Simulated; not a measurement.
Input:

Input:
```yaml
crystal:
  lattice:
    - [3.1061442958, 0.0, 0.0]
    - [-1.5530721479, 2.689999868, 0.0]
    - [0.0, 0.0, 30.0]
  periodic: [true, true, false]
  atoms:
    - { symbol: Mo, position: [0.3333333333, 0.6666666667, 0.473156512] }
    - { symbol: Mo, position: [0.6666666667, 0.3333333333, 0.526843488] }
kpoints:
  mp_grid: { grid: [24, 24, 1] }
hamiltonian:
  xc: pbe
  pseudopotentials: { kind: paw }
scf:
  occupations: { method: fermi_dirac, width: 0.1 }
phonons:
  method: dfpt
  response_accuracy: low
  eigenvectors: true
  rigid_motions: translations
```

Output (shortened):

```
Pseudopotential: Mo, paw, valence charge 14
Functional definition: PBE
Crystal: 2 atoms, lattice volume = 250.666 Å³
Basis set: ecut = 420 eV, 4853 PW (Γ), exchange–correlation on 48×48×432 points (8 copies of the dense FFT grid, shifted against one another)
Bands: 18, of which v1, the nominal top of the filled ones, is band 14 counted from 1 (13 counted from 0)
Symmetry: 12 space group operations
k-points: 157 of 576 (irreducible under 2 space group operations, time reversal used)
SCF iter   1: F=—  HF=-9909.180178 eV  |F-HF|=—  |Δ(HF+E_count)|=         —  Δρ=3.59e-3  dr2=2.88e-2  ethr=1.77e-3  ⟨swp⟩=10.6  Hψ=20914  notcnv=0
preconditioner: auto → LDOS
SCF iter   2: F=—  HF=-9909.181852 eV  |F-HF|=—  |Δ(HF+E_count)|=   1.67e-3  Δρ=1.14e-3  dr2=5.45e-3  ethr=1.03e-4  ⟨swp⟩=3.5  Hψ=7814  notcnv=0
SCF iter   3: F=—  HF=-9909.181419 eV  |F-HF|=—  |Δ(HF+E_count)|=   4.33e-4  Δρ=5.17e-4  dr2=2.49e-3  ethr=1.95e-5  ⟨swp⟩=3.5  Hψ=6632  notcnv=0
SCF iter   4: F=—  HF=-9909.181061 eV  |F-HF|=—  |Δ(HF+E_count)|=   3.58e-4  Δρ=2.36e-4  dr2=3.40e-4  ethr=8.89e-6  ⟨swp⟩=2.7  Hψ=4445  notcnv=0
SCF iter   5: F=—  HF=-9909.181012 eV  |F-HF|=—  |Δ(HF+E_count)|=   4.90e-5  Δρ=4.63e-5  dr2=3.13e-5  ethr=1.21e-6  ⟨swp⟩=2.9  Hψ=5231  notcnv=0
SCF iter   6: F=—  HF=-9909.181014 eV  |F-HF|=—  |Δ(HF+E_count)|=   1.31e-6  Δρ=1.19e-5  dr2=1.09e-6  ethr=1.12e-7  ⟨swp⟩=3.1  Hψ=4959  notcnv=0
SCF iter   7: F=—  HF=-9909.181133 eV  |F-HF|=—  |Δ(HF+E_count)|=   1.19e-4  Δρ=2.88e-6  dr2=5.66e-8  ethr=3.89e-9  ⟨swp⟩=3.7  Hψ=6412  notcnv=0
SCF iter   8: F=—  HF=-9909.181133 eV  |F-HF|=—  |Δ(HF+E_count)|=   6.46e-8  Δρ=8.56e-7  dr2=1.60e-9  ethr=2.02e-10  ⟨swp⟩=3.6  Hψ=5751  notcnv=0
SCF iter  10: F=-9909.181133 eV  HF=-9909.181133 eV  |F-HF|=1.07e-10  |Δ(HF+E_count)|=  7.91e-10  Δρ=5.54e-8  dr2=7.68e-12  ethr=1.00e-12  ⟨swp⟩=13.8  Hψ=23042  notcnv=0
SCF 1 converged in 10 iterations: F = -9909.181133 eV  dr2 = 7.68e-12
DFPT response loops at Γ: preconditioner auto → none (partly filled bands, converged f_vac=0.788); β = 0.50; Broyden in place of MSR1
SCF converged after 10 iterations
Free energy (F): -9909.181133 eV
Harris-Foulkes:  -9909.181133 eV  (|F-HF|=1.07e-10)
Internal energy: -9909.108905 eV  (E = F + TS)
E sigma→0 (E₀):  -9909.145019 eV
Entropy (-TS):   -0.072228 eV (-36.114 meV/atom)
Fermi energy:    -3.953836 eV
--- Per-component energies (eV) ---
  E_band       = -802.002621
  E_kinetic    = 882.156409
  E_local      = -56454.355035  (includes V_loc(G=0)·N_el)
  E_nonlocal   = 290.711683
  E_hartree    = 27612.112582
  E_xc         = -364.293808
  E_vxc        = -454.312555  (∫ρ·V_xc dr)
  E_paw        = -6404.277924  (= ΣΔE_a)
  E_vpaw       = -290.428366  (= ΣTr[D̂ρ^β])
  E_aug_tail   = 0.000089  (compensation charges beyond the density's cutoff)
  E_ewald      = 24528.837099
  E_smearing   = -0.072228  (= −TS)
  E_closure    = 0.000000  (closes the sum)
  Σ components = -9909.181133   (vs F -9909.181133, Δ=0.00e0)
  [band-id]    e_kinetic+e_local+e_nonlocal+2·e_hartree+e_vxc+e_vpaw+e_augmentation_tail = -802.002610   (vs E_band -802.002621, Δ=1.12e-5)
--- Band table (eV; the first three rows and the last of 157) ---
  k-point 0: bands = ["-65.0940", "-64.4642", "-39.6741", "-39.0350", "-39.0350", "-38.3116", "-38.3116", "-38.2465", "-9.1658", "-8.6316", "-6.2640", "-6.2640", "-6.1033", "-6.1033", "-4.7940", "-3.7645", "-1.7698", "-1.7698"]
  k-point 1: bands = ["-65.0908", "-64.4658", "-39.6745", "-39.0526", "-39.0401", "-38.3138", "-38.3099", "-38.2388", "-9.1154", "-8.5942", "-6.3127", "-6.2495", "-6.1554", "-6.0640", "-4.7186", "-3.7122", "-1.8013", "-1.7774"]
  k-point 2: bands = ["-65.0814", "-64.4705", "-39.6760", "-39.1017", "-39.0546", "-38.3208", "-38.3053", "-38.2182", "-8.9679", "-8.4858", "-6.4351", "-6.2866", "-6.2077", "-5.9473", "-4.5208", "-3.5687", "-1.9113", "-1.7940"]
  k-point 156: bands = ["-64.8376", "-64.6271", "-39.7432", "-39.6546", "-39.4397", "-38.3249", "-38.2344", "-38.1394", "-7.6977", "-6.7973", "-6.3216", "-6.0377", "-5.9254", "-3.9234", "-3.5589", "-1.8905", "-1.8054", "-1.6309"]
--- Phonons (Γ-DFPT): 2 representative perturbations + reference, on 157 of 576 k-points (Σ response iterations 11) ---
  ASR residual: 7.186e-4 → 0.000e0 eV/Å²; symmetrization residual: 5.747e-4 eV/Å²
  ASR residual per site (eV/Å²): 7.19e-4 7.19e-4
  Γ frequencies (cm⁻¹): 0.00 0.00 0.00 139.60 139.60 322.84
  non-analytic LO–TO correction: not included (Born effective charges unavailable; polar crystals: no LO–TO splitting at Γ)
```

Cost: about 3 core-minutes (a rough figure) on shared cores.

Space group P-3m1 (buckled honeycomb). The layer was typed in or built on a layer type; whether it exists free-standing was not checked. The cell was relaxed with PBE under the symmetry of its start; its stability against distortions is not shown here. The run is not spin-polarised. As this level gives no gap, phonon frequencies hold no LO–TO term and depend on the k-mesh and smearing (Fermi–Dirac, 0.1 eV here). Spin–orbit coupling is left out wherever it is not named.

Potentials: the later of the program's two PAW sets.

The program is a plane-wave DFT code.
